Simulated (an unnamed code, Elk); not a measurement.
## YRh (Pm-3m): two all-electron programs compared

```
Y Rh
1.0
     3.40700    0.00000    0.00000
     0.00000    3.40700    0.00000
     0.00000    0.00000    3.40700
Y Rh
1 1
Direct
  0.50000 0.50000 0.50000
  0.00000 0.00000 0.00000
```

Cell and positions are as listed in the database, not relaxed. Both programs use LDA, scalar-relativistic bands, a 8×8×8 mesh for the density and a 16×16×16 mesh for the levels. Elk 11.2.3 with local patches: APW+lo, RKmax 7.5, extra and conduction local orbitals on the fine mesh. The unnamed code: LAPW with a basis error target of 1 meV/atom.

How do the interband spectra along x compare, as means of ε₂ over windows of 3 eV (independent particles; Gaussian lines of σ = 0.15 eV in the unnamed code, Lorentzian lines of half width 0.11 eV in Elk)?

```json
{"window (eV)": "3 to 6", "Elk": "10.88", "unnamed code": "11.13", "unnamed code/Elk": "1.02"}
{"window (eV)": "6 to 9", "Elk": "4.00", "unnamed code": "3.95", "unnamed code/Elk": "0.99"}
{"window (eV)": "9 to 12", "Elk": "1.18", "unnamed code": "1.11", "unnamed code/Elk": "0.94"}
{"window (eV)": "12 to 15", "Elk": "1.46", "unnamed code": "1.46", "unnamed code/Elk": "1.00"}
{"window (eV)": "15 to 18", "Elk": "1.17", "unnamed code": "1.17", "unnamed code/Elk": "1.00"}
{"window (eV)": "18 to 21", "Elk": "0.74", "unnamed code": "0.73", "unnamed code/Elk": "0.98"}
{"window (eV)": "21 to 24", "Elk": "1.39", "unnamed code": "1.41", "unnamed code/Elk": "1.01"}
{"window (eV)": "24 to 27", "Elk": "1.82", "unnamed code": "1.86", "unnamed code/Elk": "1.02"}
```

Lorentzian tails move some weight between windows, most of all next to a gap or a strong peak.

Keep in mind: these sums move with the mesh, by several per cent and more for small sheets; Fermi surface not resolved by the mesh.

Wall times with 2 atoms in the input: LDA band structure in the unnamed code, 92 s on one thread of Intel Xeon Platinum 8488C (Sapphire Rapids). The times give a sense of scale. The hosts were shared, so the times are rough. The unnamed code was a development build.
